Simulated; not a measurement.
GaN:
```yaml
crystal:
  lattice:
    - [0.00000, 2.13401, 2.13401]
    - [2.13401, 0.00000, 2.13401]
    - [2.13401, 2.13401, 0.00000]
  atoms:
    - { symbol: Ga, position: [0.50000, 0.50000, 0.50000] }
    - { symbol: N, position: [0.00000, 0.00000, 0.00000] }
```

Relaxed with PBE. Special points in fractions of this cell's reciprocal vectors: Γ (0.000, 0.000, 0.000); X (0.500, 0.000, 0.500); U (0.625, 0.250, 0.625); K (0.375, 0.375, 0.750); L (0.500, 0.500, 0.500); W (0.500, 0.250, 0.750).

Problem. List the band energies nearest the valence-band maximum at these points for plane-wave PAW PBE.

Solution. In eV from the valence-band maximum; about four levels below and three above (degenerate sets whole), none deeper than 8.9 eV; … stands for higher levels left out; points with the same levels are listed once.

```json
[
 {"k": "Γ", "below": "-0.49 -0.49 -0.49", "above": "1.89 …"},
 {"k": "X", "below": "-6.91 -2.94 -2.94", "above": "0.41 7.77 …"},
 {"k": "U", "below": "-5.97 -5.63 -2.06", "above": "3.00 8.79 …"},
 {"k": "L", "below": "-8.11 -0.18 -0.18", "above": "4.56 …"},
 {"k": "W", "below": "-5.18 -5.18 -4.56", "above": "4.88 9.61 …"}
]
```

Space group Fm-3m (rock salt). This is a known high-pressure phase of the composition, computed here at zero pressure and temperature. The PBE relaxation kept the symmetry of its start; whether a distortion lowers the energy is not shown. The volume moved by -25 % from the start of the relaxation. Scalar-relativistic: spin–orbit coupling is off unless named, which matters more the heavier the elements.

Potentials: the later of the program's two PAW sets.
